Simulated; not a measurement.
Data:

MoSe2:
Space group R3m, hexagonal axes (No. 160); a = 3.283 Å, b = 3.283 Å, c = 18.991 Å, α = 90.00°, β = 90.00°, γ = 120.00°

| atom | site | symmetry | x | y | z |
|---|---|---|---|---|---|
| Mo | 3a | 3m | 0.0000 | 0.0000 | 0.3332 |
| Se | 3a | 3m | 0.0000 | 0.0000 | 0.5786 |
| Se | 3a | 3m | 0.0000 | 0.0000 | 0.7546 |
(The calculation used a cell of 3 atoms; values per cell refer to that cell.)

This is the PBE+D3(BJ)-relaxed structure.

Q: All from DFT-PBE+D3(BJ) with PAW potentials, unless another level is named. Estimate the HSE06 gap on the PBE+D3(BJ) cell.

A: 1.22 eV.

Q: Give the electron effective mass.

A: 0.47, 0.54, 0.72 mₑ (principal values).

Q: What about the smallest direct gap on the standard path?

A: 1.54 eV.

The workflow started from a Materials Project entry (that database holds measured and hypothetical structures alike); the Crystallography Open Database copy checked does not list it. It is not the phase usual at ambient conditions (space group No. 194). The PBE+D3(BJ) relaxation kept the symmetry of its start; of distortions, only those at the zone centre were tested. No spin polarisation was allowed. Scalar-relativistic: spin–orbit coupling is off unless named, which matters more the heavier the elements.

Potentials: the later of the program's two PAW sets.
